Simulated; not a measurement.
MgS:
```yaml
crystal:
  lattice:
    - [0.00000, 2.59090, 2.59090]
    - [2.59090, 0.00000, 2.59090]
    - [2.59090, 2.59090, 0.00000]
  atoms:
    - { symbol: Mg, position: [0.00000, 0.00000, 0.00000] }
    - { symbol: S, position: [0.50000, 0.50000, 0.50000] }
```

x, y and z are the axes in which the lattice vectors are written.

Give the high-frequency dielectric tensor and the Born effective charge tensors of the independent atoms from DFPT, DFT-PBEsol with PAW potentials.


ε∞:
```
5.53  0.00  0.00
0.00  5.53  0.00
0.00  0.00  5.53
```
Z* of atom 1 (Mg), rows: field, columns: displacement, in e:
```
2.31  0.00  0.00
0.00  2.31  0.00
0.00  0.00  2.31
```
Z* of atom 2 (S), rows: field, columns: displacement, in e:
```
-2.31   0.00   0.00
 0.00  -2.31   0.00
 0.00   0.00  -2.31
```

Space group Fm-3m (rock salt). The PBEsol relaxation kept the symmetry of its start.

Potentials: the earlier of the program's two PAW sets. The files were generated under PBE; for other functionals the program regenerates the frozen cores, and for LDA and PBEsol the local potential too.
